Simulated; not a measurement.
Input file:

```yaml
crystal:
  lattice:
    - [3.0921609063, 0.0, 0.0]
    - [0.0, 3.0921609063, 0.0]
    - [0.0, 0.0, 11.5243932522]
  atoms:
    - { symbol: Ti, position: [0.5, 0.5, 0.1743260743] }
    - { symbol: Ti, position: [0.0, 0.0, 0.6303462526] }
    - { symbol: Ti, position: [0.0, 0.0, 0.3696537474] }
    - { symbol: Ti, position: [0.5, 0.5, 0.8256739257] }
    - { symbol: Cu, position: [0.5, 0.5, 0.5] }
    - { symbol: Ag, position: [0.0, 0.0, 0.0] }
basis:
  ecutwfc: 420
kpoints:
  mp_grid: { grid: [12, 12, 4] }
hamiltonian:
  xc: pbesol
scf:
  occupations: { method: gaussian, width: 0.1 }
output:
  forces: true
  stress: true
  eigenvalues: true
```

It can be run as
```bash
dft run input.yaml --threads 1 --pin off --backend cpu --events-out ev --progress --plain --runs-dir out  # memory cap (--max-ram) not shown
```

These are results of DFT PBEsol, scalar-relativistic, plane waves, PAW, not measurements.

Abridged output:

```
Pseudopotentials: kind: paw
Pseudopotential: Ti, paw, valence charge 12, recommended cutoff 420 eV (normal)
Pseudopotential: Cu, paw, valence charge 19, recommended cutoff 420 eV (normal)
Pseudopotential: Ag, paw, valence charge 19, recommended cutoff 420 eV (normal)
Functional definition: PBEsol
Crystal: 6 atoms, lattice volume = 110.190 Å³
Basis set: ecut = 420 eV, 2159 PW (Γ), exchange–correlation on 48×48×160 points (8 copies of the dense FFT grid, shifted against one another)
Bands: 52, of which v1, the nominal top of the filled ones, is band 43 counted from 1 (42 counted from 0)
Symmetry: 16 space group operations
Space group: P4/mmm (ITA 123), of the structure as read, at distance tolerance 4.8e-5 Å
k-points: 84 of 576
Initial density: superposition of atomic densities (neutral atoms: chi_scale 0, normalization atom), corrected by the library's trained network
Initial wavefunctions: pseudopotential atomic-orbital guess
Functional: x = pbesol(κ = 0.804, μ = 0.12345679), c = pbesol(β = 0.046)
SCF iter   1: F=—  HF=-24005.814254 eV  |F-HF|=—  |Δ(HF+E_count)|=         —  Δρ=1.23e-2  dr2=7.74e-1  ethr=1.77e-3  ⟨swp⟩=4.8  Hψ=13509  notcnv=0
SCF iter   2: F=—  HF=-24005.785155 eV  |F-HF|=—  |Δ(HF+E_count)|=   2.91e-2  Δρ=5.09e-3  dr2=1.87e-1  ethr=9.00e-4  ⟨swp⟩=2.0  Hψ=5556  notcnv=0  defer=150
SCF iter   3: F=—  HF=-24005.780059 eV  |F-HF|=—  |Δ(HF+E_count)|=   5.10e-3  Δρ=2.50e-3  dr2=7.05e-3  ethr=2.18e-4  ⟨swp⟩=1.1  Hψ=4226  notcnv=0  defer=150
SCF iter   4: F=—  HF=-24005.779372 eV  |F-HF|=—  |Δ(HF+E_count)|=   6.87e-4  Δρ=8.81e-4  dr2=1.88e-3  ethr=8.20e-6  ⟨swp⟩=2.0  Hψ=5227  notcnv=0  defer=150
SCF iter   5: F=—  HF=-24005.779164 eV  |F-HF|=—  |Δ(HF+E_count)|=   2.08e-4  Δρ=2.73e-4  dr2=3.36e-4  ethr=2.19e-6  ⟨swp⟩=2.0  Hψ=4994  notcnv=0  defer=150
SCF iter   6: F=—  HF=-24005.779126 eV  |F-HF|=—  |Δ(HF+E_count)|=   3.77e-5  Δρ=6.13e-5  dr2=2.54e-5  ethr=3.90e-7  ⟨swp⟩=2.0  Hψ=6560  notcnv=0  defer=150
SCF iter   7: F=—  HF=-24005.779141 eV  |F-HF|=—  |Δ(HF+E_count)|=   1.48e-5  Δρ=2.00e-5  dr2=7.48e-7  ethr=2.96e-8  ⟨swp⟩=2.0  Hψ=5868  notcnv=0  defer=151
SCF iter   8: F=-24005.779141 eV  HF=-24005.779141 eV  |F-HF|=7.79e-8  |Δ(HF+E_count)|=   1.30e-7  Δρ=7.47e-6  dr2=9.67e-8  ethr=1.16e-10  ⟨swp⟩=8.9  Hψ=18073  notcnv=0
SCF 1 converged in 8 iterations: F = -24005.779141 eV  dr2 = 9.67e-8
SCF converged after 8 iterations
Free energy (F): -24005.779141 eV
Harris-Foulkes:  -24005.779141 eV  (|F-HF|=7.79e-8)
Internal energy: -24005.745163 eV  (E = F + TS)
E sigma→0 (E₀):  -24005.762152 eV
Entropy (-TS):   -0.033978 eV (-5.663 meV/atom)
Fermi energy:    12.490511 eV
--- Per-component energies (eV) ---
  E_band       = -1454.726500
  E_kinetic    = 1898.959503
  E_local      = -11884.550310  (includes V_loc(G=0)·N_el)
  E_nonlocal   = 503.368918
  E_hartree    = 5191.878955
  E_xc         = -654.473669
  E_vxc        = -829.030177  (∫ρ·V_xc dr)
  E_paw        = -9541.932217  (= ΣΔE_a)
  E_vpaw       = -1527.231606  (= ΣTr[D̂ρ^β])
  E_aug_tail   = 0.000993  (compensation charges beyond the density's cutoff)
  E_ewald      = -9520.083813
  E_core_change = 1.086478  (= ΣΔE_core)
  E_smearing   = -0.033978  (= −TS)
--- Forces (eV/Å), atoms counted from 1 ---
  atom   1  Ti     0.00000000     0.00000000     1.07283668
  atom   2  Ti     0.00000000     0.00000000     1.82073599
  atom   3  Ti     0.00000000     0.00000000    -1.82073599
  atom   4  Ti     0.00000000     0.00000000    -1.07283668
  atom   5  Cu     0.00000000     0.00000000     0.00000000
  atom   6  Ag     0.00000000     0.00000000     0.00000000
--- Stress (GPa, compression-positive) ---
      -13.097617       0.000000       0.000000
        0.000000     -13.097617       0.000000
        0.000000       0.000000     -14.320244
  P = ⅓ Tr σ = -13.5052 GPa (-135.052 kbar)
--- Band table (eV; the first three rows and the last of 84) ---
  k-point 0: bands = ["-100.3019", "-79.7047", "-57.8369", "-57.8369", "-57.7490", "-44.4455", "-44.4446", "-44.3058", "-44.2909", "-43.1837", "-43.1559", "-43.1559", "-20.8217", "-20.7950", "-20.6675", "-20.6675", "-20.6670", "-20.6670", "-20.6478", "-20.5461", "-20.5461", "-20.5345", "-20.5345", "-20.5244", "5.5943", "6.3784", "7.0239", "7.3517", "7.9035", "8.1660", "8.1660", "8.4588", "8.5897", "8.6736", "9.3458", "9.3458", "9.3992", "9.8007", "11.3437", "11.6351", "11.8547", "12.2665", "12.5126", "12.7203", "13.3164", "13.3164", "13.5861", "13.7916", "13.8889", "13.8889", "14.2217", "14.2413"]
  k-point 1: bands = ["-100.3019", "-79.7047", "-57.8369", "-57.8369", "-57.7490", "-44.4456", "-44.4445", "-44.3058", "-44.2908", "-43.1837", "-43.1559", "-43.1559", "-20.8193", "-20.7981", "-20.6676", "-20.6676", "-20.6670", "-20.6670", "-20.6469", "-20.5461", "-20.5461", "-20.5345", "-20.5345", "-20.5247", "5.6334", "6.2870", "7.0239", "7.2885", "8.1660", "8.1660", "8.1695", "8.4588", "8.5897", "8.6930", "9.3458", "9.3458", "9.3992", "9.5031", "11.4803", "11.6607", "11.8173", "12.2586", "12.5444", "12.7005", "13.3419", "13.3420", "13.5728", "13.7790", "13.7790", "13.8223", "14.2730", "14.3804"]
  k-point 2: bands = ["-100.3020", "-79.7047", "-57.8369", "-57.8369", "-57.7490", "-44.4457", "-44.4445", "-44.3058", "-44.2908", "-43.1837", "-43.1559", "-43.1559", "-20.8159", "-20.8021", "-20.6676", "-20.6676", "-20.6670", "-20.6670", "-20.6459", "-20.5461", "-20.5461", "-20.5345", "-20.5345", "-20.5251", "5.6830", "6.1895", "7.0239", "7.2537", "8.1660", "8.1660", "8.4535", "8.4587", "8.5897", "8.8713", "9.0192", "9.3458", "9.3458", "9.3992", "11.5935", "11.7109", "11.7560", "12.2506", "12.5874", "12.6687", "13.3755", "13.3755", "13.5594", "13.6897", "13.6897", "13.8491", "14.3342", "14.5141"]
  k-point 83: bands = ["-100.3015", "-79.7008", "-57.8416", "-57.8416", "-57.7481", "-44.4053", "-44.4050", "-44.2684", "-44.2543", "-43.1901", "-43.1901", "-43.1788", "-20.8469", "-20.8469", "-20.8450", "-20.8450", "-20.7388", "-20.7330", "-20.7134", "-20.7134", "-20.6992", "-20.6992", "-20.6413", "-20.5094", "6.8794", "7.3383", "7.3383", "7.9676", "8.4028", "8.8651", "8.8898", "8.8898", "9.1159", "9.8238", "10.7379", "10.7898", "10.8933", "10.8933", "10.9469", "11.3706", "11.6282", "11.6282", "12.7173", "12.7173", "13.1997", "13.1997", "13.6400", "14.2987", "14.3187", "15.0900", "15.3743", "15.3767"]
```

The calculation finished and met its thresholds.

The PBEsol single point behind this (6 atoms in its input) took 21 s of wall time on one thread (processor not recorded). The program was a development build.
